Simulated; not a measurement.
Polymorphs of HfO₂, each relaxed with DFT-r²SCAN with PAW potentials:

A: rutile (P4_2/mnm), a = b = 4.838 Å, c = 3.220 Å, α = β = γ = 90.00°

B: Pca2_1, a = 5.2467 Å, b = 5.0303 Å, c = 5.0593 Å, α = 90.00°, β = 90.00°, γ = 90.00°

C: fluorite (Fm-3m), a = b = c = 5.058 Å, α = β = γ = 90.00°

D: P4_2/nmc, a = 3.577 Å, b = 3.577 Å, c = 5.203 Å, α = 90.00°, β = 90.00°, γ = 90.00°

E: P2_1/c, a = 5.115 Å, b = 5.181 Å, c = 5.296 Å, α = γ = 90.00°, β = 99.47°

Q: Rank these by energy per atom at 0 K (lowest first), as r²SCAN gives it.

A: E (+0 meV/atom), B (+21 meV/atom), A (+41 meV/atom), D (+48 meV/atom), C (+81 meV/atom)

Q: Give each one's gap.

A: A 4.53 eV; B 4.94 eV; C 4.30 eV; D 5.27 eV; E 4.59 eV.

Not the usual ambient phase: A; B; C; D. All cells were relaxed under the symmetry of their starts (and spin orders); stability against distortions was not tested throughout. Rows with no word on spin ran without spin polarisation. Spin–orbit coupling is left out wherever it is not named.

Energies hold the estimated change up to a 700 eV cutoff; steps of a few meV lie near the error of the meshes.

Potentials: the later of the program's two PAW sets.
